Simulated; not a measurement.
## Y₃Ni₇B₂, one structure, two calculations

Cell: a computed structure from the Materials Project (it need not be an observed phase).

Space group P6_3/mmc (No. 194); a = 5.0786, c = 14.2566 Å, γ = 120.00°.

| site | Wyckoff | site symmetry | x | y | z |
| --- | --- | --- | --- | --- | --- |
| Y1 | 4f | 3m. | 0.3333 | 0.6667 | 0.9692 |
| Y5 | 2d | -6m2 | 0.3333 | 0.6667 | 0.7500 |
| Ni7 | 12k | .m. | 0.1656 | 0.8344 | 0.3497 |
| Ni19 | 2a | -3m. | 0.0000 | 0.0000 | 0.5000 |
| B21 | 2c | -6m2 | 0.3333 | 0.6667 | 0.2500 |
| B23 | 2b | -6m2 | 0.0000 | 0.0000 | 0.2500 |

One atom of each set is listed.

First run. Computed with an electronic-structure code: DFT, PBE, plane waves and PAW, scalar-relativistic, collinear spin, 420 eV cutoff, Γ-centred 8×8×3 k-points, Fermi–Dirac smearing 0.05 eV. Start moments as typed (μB): 1.5 on each Ni, none on the rest.

```tsv
site	V_zz (10²¹ V/m²)	η
Y1	-2.11	0.00
Y5	11.50	0.00
Ni7	-0.76	0.10
Ni19	-2.31	0.00
B21	-0.43	0.00
B23	-0.32	0.00
```

Second run. The same atoms and settings, except that the functional is r2SCAN and the cutoff is 500 eV.

(1) What does the second run give?

Answers

(1) 

| site | V_zz | η | change of V_zz |
| --- | --- | --- | --- |
| Y1 | -2.14 | 0.00 | -0.03 |
| Y5 | 11.69 | 0.00 | +0.19 |
| Ni7 | -1.00 | 0.22 | -0.24 |
| Ni19 | -2.38 | 0.00 | -0.07 |
| B21 | -0.38 | 0.00 | +0.05 |
| B23 | -0.28 | 0.00 | +0.04 |

The largest change of V_zz is on Ni7, from -0.76 to -1.00. In per cent, |V_zz| changes by +1 to +2 on Y, +3 on Ni (all sites that start above 2).

The run finds no gap above 0.1 eV (a metal, or nearly one), so the gradients can move by 10 % or more with the k-mesh. Without spin–orbit coupling (the program notes it for Y) the gradients can shift by some per cent, and by up to a factor of two, as the program warns. With these PAW files V_zz is typically within 2 to 3 % of all-electron values, but misses above 10 % occur on Ni. The start moments die out, and the run ends without spin.
For the second run: The program didn't check the stability of this electronic state in full, so a lower one may lie near.

Timing: of two timed runs behind this (inputs of 24 atoms), the shorter took 3.8 min of wall time and the longer 10 min, on 2 threads of Arm Neoverse V2. Launch command: `dft run input.yaml --threads 2 --pin off --max-ram 5120MiB --backend cpu --events-out ev --progress --plain --runs-dir out`. The hosts were shared, and the program was a development build.
